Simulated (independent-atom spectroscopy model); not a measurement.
# X-ray reflectivity of La / Be / BN / Al / InP

Model calculation of the specular X-ray reflectivity by Parratt recursion with Névot-Croce roughness and Henke factors; no beam divergence or background; θ is the grazing angle of incidence, not 2θ. Photon energy 8047.8 eV; layers from the top.

```
layer  density (g/cm³)  thickness (nm)  roughness of its top (nm)
   La             5.81            2.54                       0.38
   Be             1.84            29.2                       0.11
   BN              2.1             2.2                       0.73
   Al             2.36            6.15                       0.21
  InP             4.81       substrate                       0.78
```

```
θ (°)  log₁₀ R
 0.07    -0.04
 0.09    -0.05
 0.11    -0.06
 0.13    -0.08
 0.15    -0.10
 0.17    -0.12
 0.19    -0.18
 0.21    -0.26
 0.23    -0.14
 0.25    -0.29
 0.27    -0.36
 0.29    -0.28
 0.31    -0.72
 0.33    -2.76
 0.35    -1.31
 0.37    -1.09
 0.39    -1.28
 0.41    -1.80
 0.43    -1.88
 0.45    -1.50
 0.47    -1.43
 0.49    -1.63
 0.51    -2.05
 0.53    -2.12
 0.55    -1.79
 0.57    -1.67
 0.59    -1.78
 0.61    -2.10
 0.63    -2.38
 0.65    -2.16
 0.67    -1.97
 0.69    -1.97
 0.71    -2.16
 0.73    -2.44
 0.75    -2.47
 0.77    -2.30
 0.79    -2.22
 0.81    -2.31
 0.83    -2.51
 0.85    -2.66
```

The reflectivity stays below one half from 0.31° on. Away from its ends the grid shows 7 minima deeper than 0.02 in log₁₀ R, and log₁₀ R is -2.7 at 0.85°.
